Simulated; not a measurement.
PbSe:
```
CELL_PARAMETERS angstrom
      0.00000     3.08524     3.08524
      3.08524     0.00000     3.08524
      3.08524     3.08524     0.00000
ATOMIC_POSITIONS crystal
  Se 0.00000 0.00000 0.00000
  Pb 0.50000 0.50000 0.50000
```

Relaxed with HSE06. Special points in fractions of this cell's reciprocal vectors: Γ (0.000, 0.000, 0.000); X (0.500, 0.000, 0.500); U (0.625, 0.250, 0.625); K (0.375, 0.375, 0.750); L (0.500, 0.500, 0.500); W (0.500, 0.250, 0.750).

Task: List the band energies nearest the valence-band maximum at these points for DFT-HSE06 with PAW potentials.

Result: In eV from the valence-band maximum; about four levels below and three above (degenerate sets whole), none deeper than 8.9 eV; points with the same levels are listed once.

```
k                    below           above
-  -----------------------  --------------
Γ  -6.67 -2.07 -2.07 -2.07  5.43 5.43 5.43
X  -7.85 -5.38 -3.51 -3.51  4.27 6.37 6.37
U  -8.59 -4.94 -2.96 -2.54  3.98 4.64 6.19
L         -1.66 -1.66 0.00  0.78 2.22 2.22
W  -8.56 -4.57 -4.57 -0.90  2.43 5.65 5.65
```

Space group Fm-3m (rock salt). Symmetry was held in the HSE06 relaxation. The hybrid was solved on a coarse mesh, the path and, where they were found, the r²SCAN edge points; its band edges are the extreme levels among these. Spin–orbit coupling is left out wherever it is not named.

Potentials: the later of the program's two PAW sets.
